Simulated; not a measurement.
Nb, first-principles data

Nb:
```
Nb
1.0
    2.34688     1.35497     0.91814
   -2.34688     1.35497     0.91814
    0.00000    -2.70994     0.91814
Nb
1
Direct
  0.00000   0.00000   0.00000
```

Space group R-3m (No. 166), nearly bcc (W type); conventional cell a = 4.6938 Å, b = 4.6938 Å, c = 2.7544 Å, α = 90.00°, β = 90.00°, γ = 120.00°.

Method: plane-wave PAW PBEsol. The cell and atoms are relaxed at this level. Other levels are named where they apply.

Cell and energy:

```json
{
 "volume_per_atom": "17.52 Å³",
 "density": "8.81 g/cm³"
}
```

Electronic structure:

```json
{
  "electronic_character": "metallic (no gap)",
  "Density of states at the Fermi level": "1.5 states/eV per atom (mean over ±0.08 eV)",
  "Gap with spin–orbit coupling": "none (metallic)"
}
```

Mechanics:

```json
{
  "Bulk modulus (Birch–Murnaghan fit)": "180 GPa",
  "Pressure derivative B′": "3.5",
  "Elastic constants (relaxed ions, GPa)": "C11 = 224, C12 = 145, C13 = 169, C14 = -20.8, C33 = 221, C44 = 40.1",
  "mechanical_stability": "stable (all eigenvalues of C positive)",
  "hill_bulk_and_shear_moduli": "181 and 31.9 GPa",
  "Young's modulus": "90.4 GPa",
  "Poisson's ratio": "0.42",
  "debye_temperature_from_the_elastic_constants": "248 K"
}
```

The cell lies within 0.15 Å of space group Im-3m (bcc (W type)), and real niobium is bcc: the rhombohedral distortion is most likely an artefact of the k-mesh and smearing in the relaxation, not a phase of niobium. The elastic constants are those of this distorted cell, in its trigonal axes, and not those of cubic niobium. The cell was relaxed with PBEsol under the symmetry of its start. The run is not spin-polarised. As this level gives no gap, shear constants depend on the k-mesh and smearing (Fermi–Dirac, 0.1 eV here). Axis ratios of metals converge slowly with the k-mesh, so a and c are less sure than the volume. On the denser mesh and wider smearing of the elastic run this cell carries a stress of 1.1 GPa. Scalar-relativistic: spin–orbit coupling is off unless named, which matters more the heavier the elements.

Potentials: the earlier of the program's two PAW sets. The files were generated under PBE; for other functionals the program regenerates the frozen cores, and for LDA and PBEsol the local potential too.
